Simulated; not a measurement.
Relaxed MoSe$_{2}$ (2H-MoS2 type, space group P6_3/mmc):

```
MoSe2
1.0
    3.27711     0.00000     0.00000
   -1.63855     2.83806     0.00000
    0.00000     0.00000    12.73180
Mo Se
2 4
Direct
  0.33333   0.66667   0.25000
  0.66667   0.33333   0.75000
  0.33333   0.66667   0.61852
  0.66667   0.33333   0.11852
  0.66667   0.33333   0.38148
  0.33333   0.66667   0.88148
```

In each cell atom 1 (Mo, nearest neighbour Se at 2.526 Å; its periodic images, 3.3 Å or more away, move with it) moves by s·(0.577, 0.577, 0.577) (along Cartesian [111]), the rest being held.

Method: PBE-D3(BJ) (plane waves to 420 eV, PAW, scalar-relativistic). k mesh 9×9×2 (Γ-centred), Fermi-Dirac smearing 0.05 eV. Energies are smeared free energies. Left out: 3 of 11 points, with atoms too close for the PAW data. As the smearing reaches across the gap at some points, energies and forces of such displacements shift with the k mesh and the smearing. MoSe2 is run without spin polarisation. MoSe2 was relaxed with its symmetry unable to fall. The zero of ΔE is the undisplaced structure. The last digit holds for this mesh only.

| s (Å) | ΔE (meV/cell) |
|---|---|
| -0.456 | 2348.6 |
| -0.304 | 993.9 |
| -0.152 | 241.3 |
| 0.000 | 0.0 |
| 0.152 | 236.3 |
| 0.304 | 941.7 |
| 0.456 | withheld |
| 0.608 | 3602.9 |

Question: Fit a polynomial form (powers 2, 3, 4) to the given rows and predict ΔE at s = 0.456.

Answer: Least squares on the 7 given rows: ΔE = (10450)·s² + (-1513)·s³ + (592.1)·s⁴, in meV/cell with s in Å; root-mean-square residual 9.52 meV/cell. At 0.456 the fit gives 2055.1 meV/cell; the calculation gives 2092.6 meV/cell, so the interpolation is off by -37.5 (-1.8 %). The quadratic term alone would give 2172.9 meV/cell.

(For displaced atoms, the force is minus the slope of the energy, and its curvature is a force constant, which sets phonon frequencies.)
